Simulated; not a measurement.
C (diamond, Fd-3m) at seven volumes, the unnamed program at the LDA level (PAW), scaled uniformly. One row is withheld.

```tsv
V (Å³/atom)	P (GPa)	gap on the k-mesh (eV)
5.011	52.24	4.42
5.176	32.32	4.34
5.341	15.02	4.26
5.507	-0.02	4.18
5.672	-13.10	4.11
5.837	?	?
6.002	-34.37	3.99
```

### Question
Fit the shown pressures and predict the withheld one.

### Answer
P = (3/2)B₀(x^(7/2) − x^(5/2))[1 + (3/4)(B′ − 4)(x − 1)] with x = (V₀/V)^(2/3). Least squares on the six rows gives V₀ = 5.506 Å³/atom, B₀ = 467 GPa, B′ = 3.65. At V = 5.837, x = 0.9618 and P = -24.50 GPa. The run itself gave -24.47 GPa.

### Question
Do the same for the gap.

### Answer
A parabola in y = ln(V/V₀) gives E_g = 4.18 + (-2.4)y + (2)y² eV; at y = 0.0584 that is 4.05 eV. The run gave 4.05 eV.

The cell was relaxed with LDA under the symmetry of its start.

Potentials: the later of the program's two PAW sets.
